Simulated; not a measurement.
Here is the system:

CaS:
```yaml
crystal:
  lattice:
    - [0.00000, 2.84790, 2.84790]
    - [2.84790, 0.00000, 2.84790]
    - [2.84790, 2.84790, 0.00000]
  atoms:
    - { symbol: Ca, position: [0.00000, 0.00000, 0.00000] }
    - { symbol: S, position: [0.50000, 0.50000, 0.50000] }
```

This is the r²SCAN-relaxed structure.

Problem. All from DFT-r²SCAN with PAW potentials, unless another level is named. Give the hole effective mass, band 2 of 3 at the edge.

Solution. 1.2 along [100], 0.77 along [110], 0.88 along [111] (mₑ).

Problem. Next, the HSE06 gap on the r²SCAN cell?

Solution. 3.41 eV.

Problem. And the hole effective mass, band 3 of 3 at the edge?

Solution. 0.24 along [100], 0.27 along [110], 0.29 along [111] (mₑ).

Problem. Give the band gap.

Solution. 2.80 eV (indirect).

Problem. What about the valence-band maximum?

Solution. at Γ.

Problem. Next, the conduction-band minimum?

Solution. at X (3 equivalent valleys).

Space group Fm-3m (rock salt). The cell was relaxed with r²SCAN under the symmetry of its start; phonons on a q-mesh show no instability.

Potentials: the later of the program's two PAW sets.
